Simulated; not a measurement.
**ZrO₂: moving O off its site**

ZrO₂, I4_1/amd, a = 4.015 Å, c = 10.692 Å (as given, not relaxed at this level: -6.3 GPa, forces to 0.16 eV/Å). This isn't the usual stable structure of the compound. The program: LDA, PAW, 420 eV, Γ-centred 8×8×8 mesh on 6 atoms, Gaussian smearing 0.05 eV; no spin polarisation.

```
CELL_PARAMETERS angstrom
-2.00760 2.00760 5.34589
2.00760 -2.00760 5.34589
2.00760 2.00760 -5.34589
ATOMIC_POSITIONS crystal
Zr 0.00000 0.00000 0.00000
Zr 0.75000 0.25000 0.50000
O 0.79839 0.79839 0.00000
O 0.20161 0.20161 0.00000
O 0.95161 0.45161 0.50000
O 0.54839 0.04839 0.50000
```

Atom 3 (O) moves by x along the unit vector (-0.775, 0.000, 0.632), with its periodic images; all else is held. y is the free energy of the cell over the start, F the force along the path summed over the moved atoms.

| x (Å) | y (meV) | F (eV/Å) |
| --- | --- | --- |
| -0.450 | 1786.1 | 9.58 |
| -0.300 | 710.8 | 5.11 |
| -0.150 | ? | ? |
| 0.000 | 0.0 | 0.10 |
| 0.075 | 31.1 | -0.93 |
| 0.150 | 141.0 | -2.01 |
| 0.225 | 334.1 | -3.16 |
| 0.300 | 616.8 | -4.40 |
| 0.375 | 995.7 | -5.72 |
| 0.450 | 1477.4 | -7.13 |

Problem. Fit y = c1 x + c2 x² + c3 x³ to the energies of the other rows, give the force constant, and predict energy and force of the missing row.

Solution. Least squares on the rows shown. y = −140.41 x + 7912.6 x² − 987.47 x³. The force constant is 2 c2 = 15.8 eV/Å², for the cell as given, at -6.3 GPa (for all images moving together, not for a lone atom). The force −dy/dx at the missing row is 2.58 eV/Å (computed 2.25). With a term in x⁴ added, the coefficient of x² becomes 6824, 14 % less, which shows how far this figure hangs on the form. At x = -0.150 the fit asked for gives 202.4 meV. The run gave 172.5 meV, so the fit is 29.9 meV too high, within the rms miss on the fitted rows (32.1 meV).

Timing: 10 of the runs behind this (LDA single point; inputs of 6 atoms) needed 6.5 to 26 s of wall time each (median 15 s), on 2 threads of Arm Neoverse V1 or Arm Neoverse V2. Launch command: `dft run input.yaml --threads 2 --pin off --max-ram 5120MiB --backend cpu --events-out ev --progress --plain --runs-dir out`. The hosts were shared, so the times are rough. The program was a development build.
